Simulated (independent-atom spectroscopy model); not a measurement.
X-ray reflectivity of GaAs / Al₂O₃

Calculated: specular X-ray reflectivity by Parratt recursion with Névot-Croce roughness and Henke factors; no beam divergence or background; θ is the grazing angle of incidence, not 2θ. Photon energy 10000 eV; layers from the top.

```tsv
layer	density (g/cm³)	thickness (nm)	roughness of its top (nm)
GaAs	5.03	11.3	0.33
Al₂O₃	3.95	substrate	0.7
```

```csv
θ (°),log₁₀ R
0.1,-0.01
0.15,-0.01
0.2,-0.03
0.25,-0.58
0.3,-1.18
0.35,-1.65
0.4,-2.01
0.45,-2.23
0.5,-2.39
0.55,-2.57
0.6,-2.78
0.65,-2.98
0.7,-3.14
0.75,-3.24
0.8,-3.34
0.85,-3.46
0.9,-3.60
0.95,-3.74
1,-3.85
1.05,-3.93
1.1,-4.00
1.15,-4.10
1.2,-4.20
1.25,-4.31
1.3,-4.41
1.35,-4.48
1.4,-4.55
1.45,-4.63
1.5,-4.72
1.55,-4.81
1.6,-4.89
1.65,-4.97
1.7,-5.04
1.75,-5.11
1.8,-5.19
1.85,-5.27
1.9,-5.35
1.95,-5.42
2,-5.49
2.05,-5.56
2.1,-5.63
2.15,-5.71
2.2,-5.78
2.25,-5.85
2.3,-5.92
2.35,-5.99
2.4,-6.06
2.45,-6.14
2.5,-6.21
2.55,-6.28
2.6,-6.35
2.65,-6.43
2.7,-6.50
2.75,-6.57
2.8,-6.64
2.85,-6.72
2.9,-6.79
2.95,-6.86
3,-6.93
3.05,-7.01
```

The reflectivity stays below one half from 0.25° on. Away from its ends the grid shows no minima deeper than 0.02 in log₁₀ R, and log₁₀ R is -7.0 at 3.05°.
